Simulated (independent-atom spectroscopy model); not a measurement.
**X-ray reflectivity of W / Si**

Model calculation of the specular X-ray reflectivity by Parratt recursion with Névot-Croce roughness and Henke factors; no beam divergence or background; θ is the grazing angle of incidence, not 2θ. Photon energy 6930.3 eV; layers from the top.

```
layer  density (g/cm³)  thickness (nm)  roughness of its top (nm)
    W            17.88            1.69                       0.32
   Si             2.33       substrate                       0.44
```

(θ (°), log₁₀ R): (0.100, -0.02), (0.150, -0.04), (0.200, -0.05), (0.250, -0.10), (0.300, -0.39), (0.350, -0.55), (0.400, -0.68), (0.450, -0.79), (0.500, -0.89), (0.550, -0.98), (0.600, -1.07), (0.650, -1.15), (0.700, -1.23), (0.750, -1.31), (0.800, -1.38), (0.850, -1.45), (0.900, -1.52), (0.950, -1.59), (1.000, -1.66), (1.050, -1.73), (1.100, -1.80), (1.150, -1.86), (1.200, -1.93), (1.250, -2.00), (1.300, -2.06), (1.350, -2.13), (1.400, -2.20), (1.450, -2.27), (1.500, -2.33), (1.550, -2.40), (1.600, -2.47), (1.650, -2.55), (1.700, -2.62), (1.750, -2.69), (1.800, -2.77), (1.850, -2.84), (1.900, -2.92), (1.950, -3.00), (2.000, -3.08), (2.050, -3.16), (2.100, -3.25), (2.150, -3.33), (2.200, -3.42), (2.250, -3.51), (2.300, -3.61), (2.350, -3.70), (2.400, -3.80), (2.450, -3.90), (2.500, -4.00), (2.550, -4.11)

The reflectivity stays below one half from 0.3° on. Away from its ends the grid shows no minima deeper than 0.02 in log₁₀ R, and log₁₀ R is -4.1 at 2.55°.
